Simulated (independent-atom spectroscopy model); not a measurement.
## Ion backscattering of GePt

Material: GePt, density 13.767 g/cm³ (from a cell in the Crystallography Open Database). Calculated for a thin film: kinematic factor at the mean atomic weight, Rutherford cross section in the laboratory frame with L'Ecuyer screening, area = atoms × cross section. Energy loss, isotope splitting and nuclear resonances are left out, resolution is ideal, and atoms about as light as the ion give no peak.

Conditions: 2.3 MeV ⁴He ions, scattering angle 150°.

| energy (keV) | assignment | relative intensity | kinematic factor | cross section (b/sr) |
| --- | --- | --- | --- | --- |
| 1872 | Ge | 16.9 | 0.8139 | 1.14 |
| 2130 | Pt | 100.0 | 0.9263 | 6.74 |

Question: How do the shares of the listed intensity compare with the atomic fractions?

Answer: Pt: 85.5 % of the intensity, 50.0 % of the atoms; Ge: 14.5 % of the intensity, 50.0 % of the atoms. The Rutherford cross section grows roughly as Z².
